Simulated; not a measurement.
A starting guess for TeW:

```yaml
crystal:
  lattice:
    - [3.41690, 0.00000, 0.00000]
    - [0.00000, 3.41690, 0.00000]
    - [0.00000, 0.00000, 3.41690]
  atoms:
    - { symbol: W, position: [0.00000, 0.00000, 0.00000] }
    - { symbol: Te, position: [0.50000, 0.50000, 0.50000] }
```

Task: What pressure does DFT-PBE with PAW potentials find here?

Result: -10.4 GPa.

Task: Cell and atoms are relaxed under the start's symmetry. What changes?

Result: The volume shrinks by 6.7 % and the energy changes by -47 meV/atom; space group Pm-3m. Structure at the end of this first relaxation, on a coarse k-mesh:
```yaml
crystal:
  lattice:
    - [3.33846, 0.00000, 0.00000]
    - [0.00000, 3.33846, 0.00000]
    - [0.00000, 0.00000, 3.33846]
  atoms:
    - { symbol: W, position: [0.00000, 0.00000, 0.00000] }
    - { symbol: Te, position: [0.50000, 0.50000, 0.50000] }
```

The cell is a constructed one: a structure type filled with these elements; neither database checked (COD, Materials Project) lists it. Its standing as an ambient phase is unchecked. The PBE relaxation kept the symmetry of its start; whether a distortion lowers the energy is not shown. The run is not spin-polarised. Scalar-relativistic: spin–orbit coupling is off unless named, which matters more the heavier the elements.

Potentials: the earlier of the program's two PAW sets.
